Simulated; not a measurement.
Ti3C2Cl2:
```xyz
7
Lattice="3.1751 0.0000 0.0000 -1.5875 2.7497 0.0000 0.0000 0.0000 42.0000" Properties=species:S:1:pos:R:3 pbc="T T F"
Cl     0.0000     0.0000    17.0156
Ti     0.0000     1.8331    18.7132
C      1.5875     0.9166    19.7343
Ti     0.0000     0.0000    21.0000
C      0.0000     1.8331    22.2657
Ti     1.5875     0.9166    23.2868
Cl     0.0000     0.0000    24.9844
```
The layer is periodic in x and y and isolated along z.

Relaxed with r²SCAN+D4. Special points in fractions of this cell's reciprocal vectors: Γ (0.000, 0.000, 0.000); M (0.500, 0.000, 0.000); K (0.333, 0.333, 0.000).

Task: List the band energies nearest the Fermi level at these points for DFT-r²SCAN+D4 with PAW potentials.

Result: In eV from the Fermi level; about four levels below and three above (degenerate sets whole), none deeper than 8.9 eV; points with the same levels are listed once.

```
k                          below           above
-  -----------------------------  --------------
Γ        -1.83 -1.83 -0.12 -0.12  0.56 0.76 0.76
M        -3.26 -3.25 -2.34 -1.95  1.22 1.75 1.96
K  -4.14 -4.14 -3.96 -2.98 -2.98  0.79 0.79 0.92
```

Space group P-3m1 (M3X2T2 MXene-type). The layer was typed in or built on a layer type; whether it exists free-standing was not checked. The cell was relaxed with r²SCAN+D4 under the symmetry of its start; its stability against distortions is not shown here. The run is not spin-polarised. Without spin polarisation and U, an open-shell compound can come out a false metal.

Potentials: the later of the program's two PAW sets.
